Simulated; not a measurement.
GaSb:
```
GaSb
1.0
    3.87126     0.00000     0.00000
   -1.93563     3.35261     0.00000
    0.00000     0.00000     7.14761
Ga Sb
2 2
Direct
  0.00000   0.00000   0.00000
  0.00000   0.00000   0.50000
  0.33333   0.66667   0.25000
  0.66667   0.33333   0.75000
```

This is the PBEsol-relaxed structure.

Problem. All from the unnamed program at the PBEsol level (PAW), unless another level is named. Predict the electronic character.

Solution. metallic (no gap).

Problem. And the formation energy from the elements (no fitted shifts)?

Solution. 0.041 eV/atom.

Problem. And the gap with spin–orbit coupling?

Solution. none (metallic).

Space group P6_3/mmc (NiAs type). The start of the workflow was typed in or built on a structure type; neither database checked (COD, Materials Project) lists it. It is not the phase usual at ambient conditions (space group No. 216). Symmetry was held in the PBEsol relaxation; of distortions, only those at the zone centre were tested. The references are the lowest solids computed at this level, not always the standard phases. Scalar-relativistic: spin–orbit coupling is off unless named, which matters more the heavier the elements.

Potentials: the earlier of the program's two PAW sets. The files were generated under PBE; for other functionals the program regenerates the frozen cores, and for LDA and PBEsol the local potential too.
